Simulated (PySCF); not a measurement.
What different calculations give for HClMg (SMILES [MgH][Cl])

```json
[
 {"quantity": "dipole moment", "value": "1.61 D", "level": "PBE0/def2-TZVPD, PySCF", "conditions": "[1]"},
 {"quantity": "dipole moment", "value": "1.52 D", "level": "r2SCAN/def2-TZVPD, PySCF", "conditions": "[1]"},
 {"quantity": "highest occupied level", "value": "-8.28 eV", "level": "PBE0/def2-TZVPD, PySCF", "conditions": "[1]"},
 {"quantity": "highest occupied level", "value": "-7.32 eV", "level": "r2SCAN/def2-TZVPD, PySCF", "conditions": "[1]"},
 {"quantity": "mean static polarisability", "value": "42.3 bohr³", "level": "PBE0/def2-TZVPD, PySCF", "conditions": "[1]"},
 {"quantity": "mean static polarisability", "value": "42.8 bohr³", "level": "r2SCAN/def2-TZVPD, PySCF", "conditions": "[1]"},
 {"quantity": "orbital gap", "value": "7.25 eV", "level": "PBE0/def2-TZVPD, PySCF", "conditions": "[1]"},
 {"quantity": "orbital gap", "value": "6.11 eV", "level": "r2SCAN/def2-TZVPD, PySCF", "conditions": "[1]"}
]
```

[1] gas phase, geometry r2SCAN-D4/def2-TZVPD.

Levels differ between rows, so values are not all on one footing.
